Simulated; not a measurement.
Given:

In₂O₃:
```cif
data_In4O6
_chemical_formula_sum 'In4 O6'
_space_group_name_H-M_alt 'P 1'
_space_group_IT_number 1
_cell_length_a 5.79664
_cell_length_b 5.79664
_cell_length_c 5.79664
_cell_angle_alpha 56.785
_cell_angle_beta 56.785
_cell_angle_gamma 56.785
loop_
_space_group_symop_operation_xyz
  'x, y, z'
loop_
_atom_site_label
_atom_site_type_symbol
_atom_site_fract_x
_atom_site_fract_y
_atom_site_fract_z
_atom_site_occupancy
In1 In 0.14255 0.14255 0.14255 1
In2 In 0.85745 0.85745 0.85745 1
In3 In 0.35745 0.35745 0.35745 1
In4 In 0.64255 0.64255 0.64255 1
O1 O 0.54580 0.25000 0.95420 1
O2 O 0.45420 0.75000 0.04580 1
O3 O 0.95420 0.54580 0.25000 1
O4 O 0.04580 0.45420 0.75000 1
O5 O 0.25000 0.95420 0.54580 1
O6 O 0.75000 0.04580 0.45420 1
```

This is the PBEsol-relaxed structure.

Q: All from plane-wave PAW PBEsol, unless another level is named. Predict the formation energy from the elements (no fitted shifts).

A: -1.58 eV/atom.

Q: Predict the gap with spin–orbit coupling.

A: 1.11 eV.

Q: Next, the electron effective mass?

A: 0.15 mₑ (isotropic).

Q: And the HSE06 gap on the PBEsol cell?

A: 2.73 eV.

Q: And the conduction-band minimum?

A: at Γ.

Space group R-3c (corundum). The first step of the workflow began from a Materials Project structure, measured or hypothetical; the Crystallography Open Database files this formula in space group No. 167, but the cells were not matched. It is not the phase usual at ambient conditions (space group No. 206). The PBEsol relaxation kept the symmetry of its start; its stability against distortions is not shown here. The references are the lowest solids computed at this level, not always the standard phases (solids in place of the gases). Spin–orbit coupling is left out wherever it is not named.

Potentials: the earlier of the program's two PAW sets. The files were generated under PBE; for other functionals the program regenerates the frozen cores, and for LDA and PBEsol the local potential too.
